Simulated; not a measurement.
In r²SCAN (plane waves, PAW), MgTiNO in the tetragonal phase (P4/nmm; Pearson symbol tP16) relaxes to a = 2.977 Å, c = 17.059 Å. N on 2c has 6 nearest neighbours from 2.11 Å (octahedral); Ti on 2c has 6 nearest neighbours from 2.11 Å (octahedral); N on 2c has 6 nearest neighbours from 2.05 Å (octahedral). Its formation energy from the elements is -2.40 eV/atom, with no fitted shifts.

Electronic character: metallic (no gap). The magnetic state found is non-magnetic (starting moments vanished).

The bulk modulus is 2160 kbar. Bader charges are Ti +1.80 to +1.86, N -1.88 to -1.84, Mg +1.74, O -1.74 to -1.69 e.

The start of the workflow was typed in or built on a structure type; neither database checked (COD, Materials Project) lists it. Its standing as an ambient phase is unchecked. The r²SCAN relaxation kept the symmetry of its start; its stability against distortions is not shown here. The workflow began spin-polarised and lost its moments. The compound may be a true metal, but semilocal functionals without U, or a wrong spin order, can also close a gap. The references are the lowest solids computed at this level, not always the standard phases (solids in place of the gases).

Potentials: the earlier of the program's two PAW sets. The files were generated under PBE; for other functionals the program regenerates the frozen cores, and for LDA and PBEsol the local potential too.
